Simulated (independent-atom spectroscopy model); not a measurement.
Model calculation of the angle-resolved photoelectron peak ratio of a uniform film on a substrate, with effective attenuation lengths from TPP-2M inelastic mean free paths (nominal band gaps) corrected for elastic scattering by the single-scattering albedo, Dirac-Hartree-Slater cross sections, magic-angle geometry in the dipole approximation. Angles are from the surface normal. Film GaP (3.79 g/cm³) on SiC (3.21 g/cm³), photon energy 1486.7 eV, peaks Ga 2p3/2 (film) and C 1s (substrate).

Attenuation lengths: 0.884 nm for the film peak in the film, 2.31 nm for the substrate peak in the film and 2.32 nm in the substrate.

Q: The model is R = R∞·[1 − exp(−d/(L_f cos θ))]/exp(−d/(L_s cos θ)), with L_f and L_s the lengths of the film and substrate peaks in the film, and R∞ = 3.850 the ratio of the two bulk signals. How thick is the film?

| emission angle (°) | film/substrate ratio |
| --- | --- |
| 0 | 83.7 |
| 10 | 87.7 |
| 20 | 102 |
| 30 | 135 |
| 40 | 214 |
| 45 | 300 |

A: d = 7.1 nm. At normal emission 1 − exp(−d/L_f) = 1.00 and exp(−d/L_s) = 0.0460, which gives R ≈ 83.7.
